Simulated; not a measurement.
A starting guess for TiAs:

```xyz
2
Lattice="3.2016 0.0000 0.0000 0.0000 3.2016 0.0000 0.0000 0.0000 3.2016" Properties=species:S:1:pos:R:3 pbc="T T T"
Ti     0.0000     0.0000     0.0000
As     1.6008     1.6008     1.6008
```

Question: What pressure does the unnamed program at the PBE level (PAW) find here?

Answer: -1.0 GPa.

Question: Cell and atoms are relaxed under the start's symmetry. What changes?

Answer: The volume shrinks by 0.9 % and the energy changes by 0 meV/atom; space group Pm-3m. Structure at the end of this first relaxation, on a coarse k-mesh:
```xyz
2
Lattice="3.1921 0.0000 0.0000 0.0000 3.1921 0.0000 0.0000 0.0000 3.1921" Properties=species:S:1:pos:R:3 pbc="T T T"
Ti     0.0000     0.0000     0.0000
As     1.5960     1.5960     1.5960
```

A made-up cell: these elements were put on the sites of a structure type; neither database checked (COD, Materials Project) lists it. COD files the formula under space group No. 194, so this cell is another polymorph or a model. Whether it is the stable phase at ambient conditions was not checked. Symmetry was held in the PBE relaxation; whether a distortion lowers the energy is not shown. No spin polarisation was allowed.

Potentials: the earlier of the program's two PAW sets.
